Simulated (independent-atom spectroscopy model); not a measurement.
## Microprobe k-ratios of Ca₅Ga₃

Material: Ca₅Ga₃, density 2.909 g/cm³ (from a DFT-relaxed cell). Simulated microprobe data: single-scattering Monte Carlo (8000 tracks, Dirac elastic cross sections, Joy-Luo stopping), k-ratios against notional pure-element standards, absorption on the way out, no fluorescence or Coster-Kronig feeding. H to Be give no line.

Input settings:

```yaml
task: "epma"
elements: ["Ca", "Ga"]
counts: [5, 3]
density: 2.909   # g/cm^3
beam_energy: 20.0   # keV
take_off_angle: 40   # deg
```

Beam 20 keV at normal incidence, take-off angle 40°.

| line | mass share (%) | k-ratio | k / mass fraction | escaping fraction | mean depth (nm) |
| --- | --- | --- | --- | --- | --- |
| Ca Kα | 48.9 | 0.485 | 0.99 | 0.88 | 900 |
| Ga Kα | 51.1 | 0.465 | 0.91 | 0.98 | 670 |

Run: 0.97 s of CPU time on 1 thread of Intel(R) Xeon(R) Processor @ 2.60GHz (shared host), peak memory 0.87 GiB. The time includes the standards where they had not yet been cached.
